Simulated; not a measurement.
**TlRu$_{2}$S$_{2}$: settings compared**

Launch command:

```bash
dft run input.yaml --threads 1 --pin off --max-ram 2560MiB --backend cpu --events-out ev --progress --plain --runs-dir out
```

Input:

```yaml
crystal:
  lattice:
    - [0.0, 3.786355, 0.0]
    - [3.786355, 0.0, 0.0]
    - [1.893178, 1.893178, -6.556538]
  atoms:
    - { symbol: S, position: [0.3474, 0.3474, 0.3052] }
    - { symbol: S, position: [0.6526, 0.6526, 0.6948] }
    - { symbol: Tl, position: [0.0, 0.0, 0.0] }
    - { symbol: Ru, position: [0.75, 0.25, 0.5] }
    - { symbol: Ru, position: [0.25, 0.75, 0.5] }
  symmetry: { tolerance: 0.0003 }
kpoints:
  mp_grid: { grid: [5, 5, 5], shift: [0, 0, 0] }
magnetization:
  spin_polarized: false
scf:
  occupations: { method: fermi_dirac }
hamiltonian:
  pseudopotentials: { kind: paw }
  xc: pbe
basis:
  ecutwfc: 420
output:
  forces: true
  stress: true
  eigenvalues: true
```

Origin of the cell: a known structure type with other elements, at an estimated volume, so it need not be a known compound.

The smearing width isn't typed, so it takes its default of 0.1 eV.

Output of this run (shortened):

```
SCF iter   1: F=—  HF=-25006.919539 eV  Δρ=5.22e-3  dr2=1.08e-2
SCF iter   2: F=—  HF=-25006.917122 eV  Δρ=2.70e-3  dr2=3.76e-3
SCF iter   3: F=—  HF=-25006.917316 eV  Δρ=4.59e-4  dr2=6.57e-4
SCF iter   4: F=—  HF=-25006.917278 eV  Δρ=1.55e-4  dr2=8.36e-5
SCF iter   5: F=—  HF=-25006.917135 eV  Δρ=4.67e-5  dr2=4.42e-6
SCF iter   6: F=—  HF=-25006.917135 eV  Δρ=1.54e-5  dr2=3.74e-7
SCF iter   7: F=-25006.917135 eV  HF=-25006.917135 eV  Δρ=5.41e-6  dr2=4.52e-8
SCF 1 converged in 7 iterations: F = -25006.917135 eV  dr2 = 4.52e-8
SCF converged after 7 iterations
Free energy (F): -25006.917135 eV
Harris-Foulkes:  -25006.917135 eV  (|F-HF|=3.57e-9)
Internal energy: -25006.864411 eV  (E = F + TS)
E sigma→0 (E₀):  -25006.890773 eV
Entropy (-TS):   -0.052724 eV (-10.545 meV/atom)
Fermi energy:    13.553693 eV
--- Per-component energies (eV) ---
  E_band       = -334.323143
  E_kinetic    = 1591.175403
  E_local      = -6239.129608  (includes V_loc(G=0)·N_el)
  E_nonlocal   = 1066.010738
  E_hartree    = 2388.019305
  E_xc         = -810.151524
  E_vxc        = -800.887426  (∫ρ·V_xc dr)
  E_paw        = -18287.639213  (= ΣΔE_a)
  E_vpaw       = -727.530410  (= ΣTr[D̂ρ^β])
  E_aug_tail   = -0.000354  (compensation charges beyond the density's cutoff)
  E_ewald      = -4715.149160
  E_smearing   = -0.052724  (= −TS)
  Σ components = -25006.917135   (vs F -25006.917135, Δ=0.00e0)
--- Forces (eV/Å), atoms counted from 1 ---
  atom   1  S     -0.000000    -0.000000     0.100843
  atom   2  S      0.000000     0.000000    -0.100843
  atom   3  Tl     0.000000    -0.000000     0.000000
  atom   4  Ru    -0.000000     0.000000    -0.000000
  atom   5  Ru     0.000000    -0.000000     0.000000
  max |Σ_I F_I| component: 1.39e-17 eV/Å
--- Stress (GPa, compression-positive) ---
       13.314038      -0.000000       0.000000
       -0.000000      13.314038       0.000000
        0.000000       0.000000       1.656233
  P = ⅓ Tr σ = 9.4281 GPa (94.281 kbar)
```

The same input was run again with these changes:

1. `scf.occupations.method` fermi_dirac → tetrahedron
2. `basis.ecutwfc` 420 → "250 eV"; `scf.lower_state_search` default → standard
3. `basis.ecutwfc` 420 → "550 eV"
4. `scf.convergence.dr2_threshold` default → 1.0e-14; `scf.max_iter` default → 100

```tsv
run	end	SCF iterations	P (GPa)	max force component (eV/Å)	gap on mesh (eV)	moment (μB)	ΔE(σ→0) (meV/atom)
base	converged	7	9.43	0.101	–	–	0
1	converged	7	9.39	0.004	–	–	2.16
2	converged	8	10.67	0.132	–	–	760.47
3	converged	7	9.42	0.099	–	–	-1.58
4	converged	14	9.43	0.101	–	–	0.00
```

Energies are compared only where functional, datasets, charge and starting cell are the same.

Not properties of the system: run 2 (too coarse or loose: `basis.ecutwfc` = "250 eV").

Caveats of the base run: no moments, though an odd count or open d shells may carry them; no spin-orbit coupling, though heavy elements are present; the k mesh is coarse if the cell is a metal.

Run 1: forces and stress under tetrahedra may miss the slope of the energy.
Run 2: the cutoff lies below the datasets' advice.

The base run took 3.1 s on 1 thread of Arm Neoverse V2, with other jobs on the host, peak memory 0.36 GiB, from the program's own first density.
